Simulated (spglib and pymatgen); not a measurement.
Space group Cmcm (No. 63); a = 4.2826 Å, b = 10.7244 Å, c = 3.9546 Å, α = β = γ = 90.00°

```json
[
 {"atom": "Y", "site": "4c", "symmetry": "m2m", "x": "0.0000", "y": "0.1386", "z": "0.7500"},
 {"atom": "Ge", "site": "4c", "symmetry": "m2m", "x": "0.0000", "y": "0.5844", "z": "0.2500"}
]
```

Problem. Describe the stacking of atomic layers parallel to (100) and the surface mesh of an ideal cut.

Solution. Surface mesh 3.955 Å × 10.724 Å, angle 90.0°, area 42.41 Å². The stacking repeats (up to a lateral shift) every 2.141 Å. Layers (atoms within 0.1 Å grouped), per mesh:

| layer | height (Å) | atoms | gap to next (Å) |
|---|---|---|---|
| 1 | 0.00 | Ge2 Y2 | 2.14 |

The structure is the DFT-relaxed one (GGA, GGA+U or r2SCAN) of Materials Project entry mp-9971. Worked out with spglib and pymatgen to 0.01 Å.
